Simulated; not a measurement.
An input:

Input:
```yaml
crystal:
  lattice:
    - [3.5762738447, 0.0, 0.0]
    - [-1.7881369224, 3.0971440004, 0.0]
    - [0.0, 0.0, 31.0]
  periodic: [true, true, false]
  atoms:
    - { symbol: S, position: [0.6666666667, 0.3333333333, 0.5395692512] }
    - { symbol: Pt, position: [0.0, 0.0, 0.5] }
    - { symbol: S, position: [0.3333333333, 0.6666666667, 0.4604307488] }
kpoints:
  mp_grid: { grid: [12, 12, 1] }
basis: { xc_grid: 2 }
hamiltonian:
  xc: pbe
  pseudopotentials: { kind: paw }
scf:
  occupations: { method: gaussian, width: 0.01 }
relax:
  f_tol: 0.002
  max_steps: 80
  cell: { stress_2d_tol: 0.01 }
output:
  eigenvalues: true
```

Q: How many symmetry operations and irreducible k-points will the run report?

A: 12 operations, 19 of 144 k-points.

Q: With a cutoff of 420 eV, how many plane waves at Γ?

A: 6601.

It took roughly 40 core-seconds on shared server cores.

Space group P-3m1 (1T). A layer that has been made, often on a substrate. The PBE relaxation kept the symmetry of its start; whether a distortion lowers the energy is not shown. The run is not spin-polarised. Scalar-relativistic: spin–orbit coupling is off unless named, which matters more the heavier the elements.

Potentials: the later of the program's two PAW sets.

The program is a plane-wave DFT code.
